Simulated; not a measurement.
# How far is this WF5 from the hull?

Computed with an electronic-structure code, DFT PBE, scalar-relativistic, plane waves, PAW. Settings: cutoff 420 eV, Γ-centred meshes spaced at most about 0.3 Å⁻¹, and about 0.25 Å⁻¹ or finer for metals (2π included), Gaussian smearing. Spin is collinear in cells that carry moments; the others ran without spin or lost their moments.

Energies over the elements count from the elements' standard structures at the same level (F₂ as a molecule), with no fitted energy shifts.

All energies are static (0 K, no zero-point motion). No dispersion correction is applied, so the spacing and binding between layers, chains or molecules are poorly described (WF5 P6/mmm, WF6 Pnma). Spin–orbit coupling, which can matter for W, is left out. The magnetic state reached may not be the lowest.

The competitors are the elements and 3 reference phases of this chemical system (from databases or known types: WF2, WF4, WF6), relaxed at the same level; other known phases may be missing.

The candidate was reached from: random cell.

```
W F
1.0
     4.32588    0.00000    0.00000
    -2.16294    3.74632    0.00000
     0.00000    0.00000    6.89669
W F
1 5
Direct
  0.00000 0.00000 0.00000
  0.00000 0.00000 0.73065
  0.00000 0.00000 0.26935
  0.50000 0.00000 0.00000
  0.00000 0.50000 0.00000
  0.50000 0.50000 0.00000
```

The lowest competing mixture at this composition:

| phase | space group | source | share of atoms | ΔE_f (eV/atom) |
| --- | --- | --- | --- | --- |
| W | - | element | 0.0278 | 0.000 |
| WF6 | Pnma (No. 62) | Materials Project | 0.9722 | -2.724 |

**Question.** What are the hull's energy here, the candidate's formation energy and its margin?

**Answer.** The hull lies at -2.648 eV/atom, the weighted sum of the last column. The candidate has -1.964 eV/atom, which is 0.68 eV/atom above it. The candidate matches no cell in the subsets of the Crystallography Open Database and the Materials Project at hand. The margin is far too high for a likely synthesis. It carries parallel moments up to 0.4 μB.
